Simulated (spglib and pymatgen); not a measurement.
An unreduced description of a crystal follows.

```yaml
crystal:
  lattice:
    - [-0.20165, 5.20732, 7.69055]
    - [5.30584, -5.20732, 0.00000]
    - [5.30584, 0.00000, 0.00000]
  atoms:
    - { symbol: O, position: [0.14254, 0.05248, 0.90793] }
    - { symbol: O, position: [0.65466, 0.06460, 0.39917] }
    - { symbol: O, position: [0.93259, 0.49079, 0.26201] }
    - { symbol: O, position: [0.86483, 0.99495, 0.18389] }
    - { symbol: O, position: [0.36461, 0.99209, 0.67929] }
    - { symbol: O, position: [0.43259, 0.56007, 0.19273] }
    - { symbol: O, position: [0.86461, 0.92281, 0.74857] }
    - { symbol: O, position: [0.15466, 0.43040, 0.03337] }
    - { symbol: O, position: [0.93237, 0.56249, 0.68285] }
    - { symbol: O, position: [0.36483, 0.92039, 0.25845] }
    - { symbol: O, position: [0.43237, 0.48793, 0.75741] }
    - { symbol: O, position: [0.64254, 0.41828, 0.54213] }
    - { symbol: W, position: [0.86536, 0.72653, 0.23140] }
    - { symbol: W, position: [0.36536, 0.18987, 0.76806] }
    - { symbol: W, position: [0.93184, 0.29301, 0.17324] }
    - { symbol: W, position: [0.43184, 0.75635, 0.70990] }
```

Question: Determine the space group and list the independent atoms.

Answer: Monoclinic, point group 2/m, Pearson symbol mP16; the primitive cell holds 16 atoms. Sites, in one of the equivalent choices of origin:

Space group P2₁/c (No. 14); a = 5.306 Å, b = 5.207 Å, c = 7.693 Å, α = γ = 90.00°, β = 91.50°

```
atom  site  symmetry       x       y       z
----  ----  --------  ------  ------  ------
W       4e         1  0.7458  0.2317  0.2168
O       4e         1  0.4593  0.0346  0.2160
O       4e         1  0.2517  0.6829  0.0061
O       4e         1  0.0333  0.4627  0.2838
```

Structure: Materials Project mp-19033, relaxed with DFT. Analysis: spglib and pymatgen, 0.01 Å.
